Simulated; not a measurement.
Input:

CoP:
```xyz
2
Lattice="2.7673 0.0000 0.0000 0.0000 2.7673 0.0000 0.0000 0.0000 2.7673" Properties=species:S:1:pos:R:3 pbc="T T T"
Co     0.0000     0.0000     0.0000
P      1.3836     1.3836     1.3836
```

This is the PBEsol-relaxed structure.

Problem. All from the unnamed program at the PBEsol level (PAW), unless another level is named. Give the electronic character.

Solution. metallic (no gap).

Problem. Give the formation energy from the elements (no fitted shifts).

Solution. -0.20 eV/atom.

Problem. Give the density of states at the Fermi level.

Solution. 0.84 states/eV per atom (mean over ±0.08 eV).

Space group Pm-3m (CsCl type). The cell is a constructed one: a structure type filled with these elements; neither database checked (COD, Materials Project) lists it. COD files the formula under space group No. 62, so this cell is another polymorph or a model. Whether it is the stable phase at ambient conditions was not checked. The PBEsol relaxation kept the symmetry of its start; of distortions, only those at the zone centre were tested. The workflow began spin-polarised and lost its moments. The references are the lowest solids computed at this level, not always the standard phases.

Potentials: the earlier of the program's two PAW sets. The files were generated under PBE; for other functionals the program regenerates the frozen cores, and for LDA and PBEsol the local potential too.
